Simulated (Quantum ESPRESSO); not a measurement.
# Quadrupole interaction in SrBrF (changed cell)

```
SrBrF
1.0
    4.22393     0.00000     0.00000
    0.00000     4.22393     0.00000
    0.00000     0.00000     7.38159
Sr Br F
2 2 2
Direct
  0.00000   0.50000   0.81510
  0.50000   0.00000   0.18490
  0.50000   0.00000   0.65437
  0.00000   0.50000   0.34563
  0.50000   0.50000   0.00000
  0.00000   0.00000   0.00000
```
The cell was made here from a computed Materials Project entry: Br3 and its equivalents moved by 0.04 Å along (0.00, 0.00, 1.00), space group kept. The parent is SrBrF in P4/nmm; whether this form has been observed was not checked. Stability against distortions was not tested.

Computed: field gradients by PBE PAW (JTH datasets; density from pw.x of a modified build of Quantum ESPRESSO, gradients reconstructed from it by a script), 22.5 Ha, k-mesh 5×5×3 through Γ.

| site | site symmetry | Vzz (10²¹ V/m²) | η_Q | ∣C_Q∣ (MHz) |
|---|---|---|---|---|
| Sr (atoms 1, 2) | 4mm | 2.71 | 0.00 | 20.0 (⁸⁷Sr) |
| Br (atoms 3, 4) | 4mm | -3.54 | 0.00 | 26.8 (⁷⁹Br) |
| F (atoms 5, 6) | -4m2 | under 0.2 | – | – |

Quadrupole moments taken as inputs (sizes, barn, from the tables of PySCF and pymatgen): ⁸⁷Sr 0.305, ⁷⁹Br 0.313.

Principal values are ordered |Vxx| ≤ |Vyy| ≤ |Vzz|, η = (Vxx − Vyy)/Vzz, and C_Q = eQVzz/h is given by its size. Cores are frozen. Against all-electron runs on small test molecules, this scheme's |Vzz| missed by −5 % on Br. Sr had no test against all-electron runs.
